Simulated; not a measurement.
# Mg started on an Al site next to a N vacancy in wurtzite AlN, 95 atoms, charge 0

Method: DFT, PBEsol, PAW, plane waves.

Command:

```sh
dft run in.yaml --threads 2 --pin off --max-ram 30400MiB --runs-dir r --events-out ev --progress --plain --backend cuda --devices 0, --max-vram 18GiB
```

The input less its lattice and atoms:

```yaml
crystal:
  symmetry: { detect: false }
kpoints:
  mp_grid: { grid: [1, 1, 1], shift: [0.25, 0.25, 0.25] }
hamiltonian:
  xc: pbesol
scf:
  occupations: { method: fermi_dirac, width: 0.01 }
relax:
  f_tol: 0.03
  max_steps: 80
  escape_saddle: false
  adjacent_minimum: "off"
output:
  forces: true
  eigenvalues: true
  populations: true
  write_density: true
  write_potential: true
  elf: true
  volumetric_format: npy
```

Start:

```
Al N Mg
1.0
     9.34145    0.00000    0.00000
     0.00000   10.78657    0.00000
     0.00000    0.00000    9.96706
Al N Mg
47 47 1
Cartesian
  1.5393 0.9009 2.4581
  1.5529 0.8783 7.4347
  0.0213 3.6101 2.4271
  0.0127 3.6359 7.4632
  4.6530 0.9233 2.4821
  4.6611 0.8930 7.4441
  3.1553 3.6042 2.5066
  3.1194 3.5939 7.4824
  1.5524 6.2849 2.4743
  1.5687 6.2821 7.4504
  9.3340 8.9735 2.4842
  0.0192 8.9836 7.4334
  7.8017 0.9230 2.4922
  7.7693 0.8656 7.4881
  6.2381 3.5955 2.4542
  6.2522 3.5975 7.4816
  4.7000 6.3199 2.4597
  4.7447 6.2761 7.4952
  3.1190 8.9906 2.4723
  3.1087 9.0083 7.4688
  7.7981 6.3115 2.4826
  7.7813 6.2940 7.4361
  6.2111 9.0105 2.4740
  6.2480 8.9730 7.4465
  0.0263 1.8159 4.9726
  0.0375 1.7847 9.9631
  3.0903 1.7807 4.9616
  3.1306 1.8490 9.9270
  1.5902 4.5099 4.9938
  1.5489 4.4972 9.9280
  0.0013 7.1802 4.9716
  9.3362 7.1834 0.0093
  6.2623 1.8000 4.9992
  6.2306 1.8158 0.0198
  4.6934 4.4801 9.9376
  3.1228 7.1952 4.9487
  3.1054 7.1928 0.0103
  1.5422 9.8902 4.9677
  1.5545 9.8605 0.0136
  7.7724 4.5061 4.9612
  7.7902 4.4971 9.9571
  6.2300 7.2191 4.9960
  6.2118 7.2099 0.0020
  4.6797 9.8933 4.9717
  4.6867 9.8874 9.9640
  7.7573 9.8807 4.9525
  7.7832 9.9186 9.9584
  0.0004 1.7678 1.8827
  0.0450 1.7998 6.9271
  3.1441 1.7933 1.8903
  3.1130 1.8246 6.8856
  1.5813 4.5094 1.8619
  1.5201 4.4856 6.9140
  0.0137 7.2024 1.8796
  0.0055 7.1620 6.8589
  6.2415 1.8095 1.8645
  6.2359 1.7981 6.8547
  4.6675 4.5061 1.9072
  4.6716 4.4555 6.8979
  3.1049 7.1624 1.8952
  3.0875 7.2099 6.8682
  1.5433 9.9229 1.8879
  1.5290 9.8926 6.8814
  7.7819 4.4707 1.9216
  7.8148 4.4573 6.8809
  6.1957 7.1540 1.8991
  6.2275 7.1429 6.8865
  4.6727 9.8752 1.9267
  4.6559 9.8614 6.8866
  7.8105 9.8790 1.9107
  7.8093 9.8691 6.8765
  1.5385 0.9106 4.3639
  1.5322 0.9112 9.3945
  9.3390 3.5862 4.3185
  0.0169 3.5971 9.3348
  4.6752 0.9282 4.3763
  4.6858 0.8865 9.3852
  3.1001 3.5973 9.3444
  1.5368 6.2947 4.3477
  1.5562 6.3017 9.3696
  0.0228 8.9969 4.3768
  9.3310 9.0012 9.3586
  7.7982 0.8590 4.3783
  7.7883 0.8878 9.3664
  6.1982 3.5771 4.3543
  6.2383 3.6044 9.3573
  4.6510 6.3128 4.3709
  4.6518 6.2821 9.3450
  3.1368 8.9431 4.3533
  3.1066 9.0020 9.3502
  7.7901 6.2797 4.4080
  7.7790 6.2603 9.3939
  6.2265 8.9921 4.3856
  6.2249 8.9207 9.3452
  4.6427 4.4457 4.9215
```

Steps:

```
 step  energy less the first (eV)  largest force component (eV/Å)
start                       0.000                           2.516
    1                      -1.218                           1.311
    2                      -1.766                           0.168
    3                      -1.768                           0.060
    4                      -1.770                           0.015
```

End:

```xyz
95
Lattice="9.3414 0.0000 0.0000 0.0000 10.7866 0.0000 0.0000 0.0000 9.9671" Properties=species:S:1:pos:R:3 pbc="T T T"
Al    1.5448    0.8905    2.4774
Al    1.5525    0.8983    7.4619
Al    9.3321    3.5910    2.4803
Al    9.3398    3.5915    7.4582
Al    4.6822    0.8934    2.4791
Al    4.6766    0.9005    7.4558
Al    3.1050    3.5865    2.4161
Al    3.1246    3.5974    7.4951
Al    1.5637    6.2990    2.4785
Al    1.5660    6.2917    7.4565
Al    0.0012    8.9819    2.4754
Al    0.0028    8.9813    7.4622
Al    7.7846    0.8896    2.4786
Al    7.7861    0.8914    7.4616
Al    6.2505    3.5779    2.4815
Al    6.2220    3.5948    7.4695
Al    4.6720    6.3169    2.4827
Al    4.6716    6.2824    7.4687
Al    3.1130    8.9891    2.4796
Al    3.1160    8.9906    7.4608
Al    7.7844    6.2897    2.4787
Al    7.7832    6.2889    7.4553
Al    6.2322    8.9857    2.4794
Al    6.2284    8.9855    7.4576
Al    9.3337    1.7951    4.9720
Al    9.3400    1.7962    9.9510
Al    3.0993    1.7822    4.9654
Al    3.1129    1.7856    9.9566
Al    1.5489    4.4876    4.9678
Al    1.5509    4.4940    9.9553
Al    0.0021    7.1796    4.9704
Al    0.0011    7.1850    9.9513
Al    6.2537    1.7920    4.9696
Al    6.2324    1.7899    9.9497
Al    4.6775    4.4948    9.9442
Al    3.1288    7.2124    4.9697
Al    3.1142    7.1935    9.9501
Al    1.5520    9.8871    4.9740
Al    1.5569    9.8829    9.9514
Al    7.7827    4.4843    4.9669
Al    7.7888    4.4956    9.9497
Al    6.2194    7.1990    4.9637
Al    6.2335    7.1936    9.9507
Al    4.6716    9.8892    4.9677
Al    4.6727    9.8847    9.9520
Al    7.7955    9.8767    4.9727
Al    7.7875    9.8826    9.9507
N     9.3401    1.7973    1.8876
N     0.0002    1.7954    6.8725
N     3.1117    1.7860    1.9052
N     3.1106    1.8078    6.8624
N     1.5527    4.4936    1.9031
N     1.5712    4.4828    6.8636
N     0.0050    7.1849    1.8895
N     0.0065    7.1837    6.8709
N     6.2296    1.7806    1.8773
N     6.2338    1.7909    6.8771
N     4.6698    4.4901    1.9190
N     4.6607    4.4841    6.9833
N     3.1051    7.1974    1.8778
N     3.1153    7.1965    6.8772
N     1.5552    9.8877    1.8873
N     1.5561    9.8909    6.8748
N     7.7944    4.4979    1.8788
N     7.7887    4.4898    6.8742
N     6.2393    7.1940    1.8795
N     6.2282    7.1905    6.8735
N     4.6716    9.8858    1.8907
N     4.6710    9.8913    6.8698
N     7.7898    9.8818    1.8855
N     7.7907    9.8806    6.8752
N     1.5495    0.9032    4.3789
N     1.5577    0.8965    9.3650
N     0.0220    3.5902    4.3806
N     0.0051    3.5933    9.3610
N     4.6679    0.9170    4.3824
N     4.6667    0.8979    9.3614
N     3.1031    3.5839    9.4037
N     1.5754    6.2779    4.3828
N     1.5588    6.2841    9.3612
N     0.0093    8.9752    4.3801
N     0.0035    8.9821    9.3642
N     7.8018    0.8738    4.3804
N     7.7901    0.8925    9.3623
N     6.3286    3.5235    4.3397
N     6.2384    3.5870    9.3833
N     4.6630    6.4058    4.3407
N     4.6728    6.2998    9.3831
N     3.1027    9.0140    4.3815
N     3.1141    8.9916    9.3624
N     7.7875    6.2895    4.3826
N     7.7877    6.2912    9.3584
N     6.2369    9.0079    4.3815
N     6.2287    8.9917    9.3608
Mg    4.6665    4.4867    4.9433
```

Self-consistency was reached.

Time: 18 s of wall time on one NVIDIA H100 with 2 processor threads, on a host shared with other runs; peak host memory 1.4 GiB.

How much energy did the relaxation gain, and which atom moved most?

1.77 eV in 4 steps, from a start with small random displacements; atom 85 (N) moved 0.14 Å, the median atom 0.03 Å (drift of the whole cell removed).

The one k point has no symmetry partners, which can distort the end along one axis.
